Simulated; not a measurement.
NbO:
```xyz
6
Lattice="4.2335 0.0000 0.0000 0.0000 4.2335 0.0000 0.0000 0.0000 4.2335" Properties=species:S:1:pos:R:3 pbc="T T T"
Nb     2.1168     0.0000     2.1168
Nb     0.0000     2.1168     2.1168
Nb     2.1168     2.1168     0.0000
O      0.0000     2.1168     0.0000
O      2.1168     0.0000     0.0000
O      0.0000     0.0000     2.1168
```

Relaxed with PBE. Special points in fractions of this cell's reciprocal vectors: Γ (0.000, 0.000, 0.000); X (0.000, 0.500, 0.000); M (0.500, 0.500, 0.000); R (0.500, 0.500, 0.500).

Q: List the band energies nearest the Fermi level at these points for PBE (plane waves, PAW).

A: In eV from the Fermi level; about four levels below and three above (degenerate sets whole), none deeper than 8.9 eV; points with the same levels are listed once.

```csv
k,below,above
Γ,-4.72 -4.72 -4.72 -3.52 -3.52 -3.52,0.25 0.25 0.25
X,-3.05 -0.94 -0.94 -0.66,0.21 0.21 0.39
M,-2.21 -2.07 -1.46 -1.46,0.84 0.84 0.96
R,-4.69 -4.69 -2.35 -2.35 -2.35,0.82 1.93 2.29 2.29 2.29
```

Space group Pm-3m. The workflow started from a Materials Project entry (that database holds measured and hypothetical structures alike); the Crystallography Open Database files this formula in space group No. 221, but the cells were not matched. Its standing as an ambient phase is unchecked. Symmetry was held in the PBE relaxation; its stability against distortions is not shown here. No spin polarisation was allowed. With an odd number of electrons in the cell and no spin polarisation, the count alone makes it a metal. Scalar-relativistic: spin–orbit coupling is off unless named, which matters more the heavier the elements.

Potentials: the later of the program's two PAW sets.
